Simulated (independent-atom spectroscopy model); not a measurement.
Model calculation of the refractive index n = 1 − δ + i β from Henke atomic scattering factors, independent atoms; the tables cover 30 eV to 30 keV.

The intended calculation: Ba₃MoO₆, density 5.544 g/cm³, photon energy 1253.6 eV.

**Question.** This was typed. What does the program do?

```yaml
formula: Ba3MoO6
density: 5.544   # g/cm3
photon_energy: 60000   # eV
```

**Answer.** It refuses the input: photon energy outside the tables. The typed 60000 eV is above 30 keV. The sound input gives δ = 4.982e-04 and β = 2.275e-04.
